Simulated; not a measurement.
SnSe:
```
CELL_PARAMETERS angstrom
      0.00000     3.36365     3.36365
      3.36365     0.00000     3.36365
      3.36365     3.36365     0.00000
ATOMIC_POSITIONS crystal
  Se 0.25000 0.25000 0.25000
  Sn 0.00000 0.00000 0.00000
```

Relaxed with r²SCAN. Special points in fractions of this cell's reciprocal vectors: Γ (0.000, 0.000, 0.000); X (0.500, 0.000, 0.500); U (0.625, 0.250, 0.625); K (0.375, 0.375, 0.750); L (0.500, 0.500, 0.500); W (0.500, 0.250, 0.750).

### Question
List the band energies nearest the Fermi level at these points for r²SCAN in a plane-wave PAW code.

### Answer
In eV from the Fermi level; about four levels below and three above (degenerate sets whole), none deeper than 8.9 eV; points with the same levels are listed once.

```json
[
 {"k": "Γ", "below": "-5.39 -2.54 -2.54 -2.54", "above": "1.55 1.55 1.55"},
 {"k": "X", "below": "-7.78 -3.78 -3.78 -0.68", "above": "0.05 4.58 4.58"},
 {"k": "U", "below": "-7.72 -4.23 -3.57 -0.53", "above": "1.27 3.56 3.83"},
 {"k": "L", "below": "-7.49 -3.07 -3.07 -2.26", "above": "2.35 2.35 3.49"},
 {"k": "W", "below": "-7.74 -4.08 -3.98", "above": "0.01 1.76 2.23"}
]
```

Space group F-43m (zinc blende). The start of the workflow was typed in or built on a structure type; neither database checked (COD, Materials Project) lists it. It is not the phase usual at ambient conditions (space group No. 62). The r²SCAN relaxation kept the symmetry of its start. At this level the phase is mechanically unstable. A small band overlap can be real or an error of a semilocal functional. The Fermi level of a semimetal is unsure by some 0.05 eV on such meshes. Scalar-relativistic: spin–orbit coupling is off unless named, which matters more the heavier the elements.

Potentials: the earlier of the program's two PAW sets. The files were generated under PBE; for other functionals the program regenerates the frozen cores, and for LDA and PBEsol the local potential too.
